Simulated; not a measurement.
SrTe (rock salt, Fm-3m) at seven volumes, plane-wave PAW r²SCAN, scaled uniformly. One row is withheld.

```tsv
V (Å³/atom)	P (GPa)
34.304	4.02
35.435	2.46
36.566	1.14
37.697	0.00
38.828	-0.97
39.959	?
41.090	-2.51
```

Q: Fit the shown pressures and predict the withheld one.

A: P = (3/2)B₀(x^(7/2) − x^(5/2))[1 + (3/4)(B′ − 4)(x − 1)] with x = (V₀/V)^(2/3). Least squares on the six rows gives V₀ = 37.698 Å³/atom, B₀ = 34.9 GPa, B′ = 4.21. At V = 39.959, x = 0.9619 and P = -1.80 GPa. The run itself gave -1.80 GPa.

The cell was relaxed with r²SCAN under the symmetry of its start. Scalar-relativistic: spin–orbit coupling is off unless named, which matters more the heavier the elements.

Potentials: the later of the program's two PAW sets.
